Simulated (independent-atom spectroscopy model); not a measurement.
Ion backscattering of GdSnPd

Material: GdSnPd, density 9.587 g/cm³ (from a cell in the Crystallography Open Database). Simulated ion backscattering from a thin film (Rutherford cross sections with L'Ecuyer screening, mean atomic weights, no energy loss or resonances); ideal resolution, and atoms about as light as the ion give no peak.

Conditions: 2.3 MeV ⁴He ions, scattering angle 170°.

| energy (keV) | assignment | relative intensity | kinematic factor | cross section (b/sr) |
| --- | --- | --- | --- | --- |
| 1981 | Pd | 51.8 | 0.8612 | 2.08 |
| 2012 | Sn | 61.2 | 0.8747 | 2.46 |
| 2079 | Gd | 100.0 | 0.9039 | 4.02 |
